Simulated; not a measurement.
The cell below belongs to a search over invented structures; it isn't taken from experiment.

Input and command of a plane-wave DFT calculation:

```yaml
crystal:
  lattice:
    - [3.4227823257, -1.9179178542, -0.0179233022]
    - [3.4227823257, 1.9179178542, -0.0179233022]
    - [-2.2146367039, 0.0, 10.8676977449]
  atoms:
    - { symbol: Sn, position: [0.4263689457, 0.4263689457, 0.7885811718] }
    - { symbol: Sn, position: [0.5736310543, 0.5736310543, 0.2114188282] }
    - { symbol: Sn, position: [0.0, 0.0, 0.5] }
    - { symbol: P, position: [0.1787363205, 0.1787363205, 0.9516485595] }
    - { symbol: P, position: [0.8212636795, 0.8212636795, 0.0483514405] }
    - { symbol: P, position: [0.7267161444, 0.7267161444, 0.6530856132] }
    - { symbol: P, position: [0.2732838556, 0.2732838556, 0.3469143868] }
basis:
  ecutwfc: 420
kpoints:
  mp_grid: { grid: [10, 10, 4] }
hamiltonian:
  xc: pbe
scf:
  occupations: { method: gaussian, width: 0.1 }
output:
  forces: true
  stress: true
  eigenvalues: true
relax:
  adjacent_minimum: "off"
  f_tol: 0.01
  max_steps: 30
  cell: { stress_tol: 0.1, fix: [volume] }
```

```bash
dft run input.yaml --threads 1 --pin off --max-ram 2560MiB --backend cpu --events-out ev --progress --plain --runs-dir out
```

Processor: Intel(R) Xeon(R) Processor @ 2.70GHz, 1 thread, on a host shared with other jobs.

Question: How long does it run, and how much memory does it take?

Answer: About 4.7 min, peak memory 0.74 GiB. It solves 38 bands at 117 k points (after reduction by symmetry) with about 2833 plane waves, in 43 SCF iterations over 8 ionic steps.
